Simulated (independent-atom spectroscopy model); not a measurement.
## Angle-resolved photoemission from 0.7 nm CdTe on SiO₂

Simulated: angle-resolved photoelectron peak ratio of a uniform film on a substrate, with effective attenuation lengths from TPP-2M inelastic mean free paths (nominal band gaps) corrected for elastic scattering by the single-scattering albedo, Dirac-Hartree-Slater cross sections, magic-angle geometry in the dipole approximation. Angles are from the surface normal. Film CdTe (5.43 g/cm³) on SiO₂ (2.2 g/cm³), photon energy 1486.7 eV, peaks Te 3d5/2 (film) and O 1s (substrate).

Attenuation lengths: 1.58 nm for the film peak in the film, 1.64 nm for the substrate peak in the film and 2.59 nm in the substrate.

The ratio is R = R∞·[1 − exp(−d/(L_f cos θ))]/exp(−d/(L_s cos θ)), with L_f and L_s the first two lengths and R∞ = 1.146 the ratio of the bulk signals, which holds the third.

| emission angle (°) | film/substrate ratio |
| --- | --- |
| 0 | 0.629 |
| 10 | 0.641 |
| 20 | 0.679 |
| 30 | 0.752 |
| 40 | 0.880 |
| 45 | 0.977 |
| 50 | 1.11 |
| 55 | 1.30 |
